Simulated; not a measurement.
## What DFT gives for Nb₃Sb

```
CELL_PARAMETERS angstrom
5.29411 0.04490 -0.00213
0.04490 5.31229 -0.01477
-0.00213 -0.01477 5.30732
ATOMIC_POSITIONS crystal
Nb 0.24450 0.01687 0.56820
Nb 0.57431 0.78604 0.98183
Nb 0.78228 0.00665 0.51049
Nb 0.53687 0.31380 0.96309
Nb 0.00392 0.49427 0.75203
Nb 0.99626 0.50265 0.24238
Sb 0.99769 0.98022 0.04567
Sb 0.48205 0.48889 0.50849
```

The numbers come from plane-wave PAW DFT: r2SCAN, no spin polarisation, 500 eV, 4×4×4 Γ-centred k points, fermi-dirac occupations (width 0.1 eV). Nothing was relaxed.

Q: Which atom feels the largest force, and which way?

A: The largest is on Nb2: 5.35 eV/Å, components (-5.18, -1.25, 0.38). It makes 164° with the line to a nearest neighbour, Sb7 at 2.51 Å, pointing away from it.

Q: What happens at the Fermi level?

A: It is a metal on this mesh, though the bands barely overlap, with about 3.6 states/eV a cell as the mean within 0.25 eV of the Fermi level, mostly Nb d (85 %).

Q: What do density and ELF say about some of the short contacts?

A: Nb–Nb at 2.47 Å: least valence density 0.61 e/Å³ and ELF 0.32 there. Nb–Sb at 2.51 Å: least valence density 0.50 e/Å³ and ELF 0.29 there. Both are smooth PAW fields, read partly inside the augmentation spheres.

Q: What does the stress say?

A: The pressure is 7.0 GPa (compression positive), so with the atoms held at these fractions the cell would first expand; the forces are large, so a full relaxation may end otherwise. The principal stresses 1.5, 7.5, 12.0 GPa differ, so its shape would change too.

Q: What is the formation energy?

A: 0.00 eV an atom against the elements' usual phases (free molecules for gases, crystals otherwise, with no correction for O₂ or N₂), too near zero to call. Relaxing would lower it.

Origin: a cell with some sites substituted, so it need not be a known compound. Caveats: atoms or cell far from equilibrium.

The run behind this (8 atoms in its input) took 92 s on 2 threads (processor not recorded). Launch command: `dft run input.yaml --threads 2 --pin off --max-ram 2560MiB --backend cpu --events-out ev --progress --plain --runs-dir out`. The program was a development build.
